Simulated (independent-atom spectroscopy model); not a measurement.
**Electron backscattering and penetration of GdAgW₂O₈**

Material: GdAgW₂O₈, density 7.759 g/cm³ (from a DFT-relaxed cell). Monte Carlo simulation with 6000 electron tracks, free-atom Dirac elastic cross sections and the Joy-Luo stopping power; no straggling, secondaries or channelling.

Beam tilt 45° from the normal.

```csv
beam (keV),backscatter coefficient,mean exit energy / beam energy,depth holding 99 % of tracks (nm),median deposition depth (nm),radius holding 90 % of exits (nm)
2,0.45,0.71,37,9.2,20
7,0.47,0.76,220,60,130
20,0.49,0.78,1100,320,660
```

Run: 0.77 s of CPU time on 1 thread of Intel(R) Xeon(R) Processor @ 2.60GHz (shared host), peak memory 0.87 GiB.
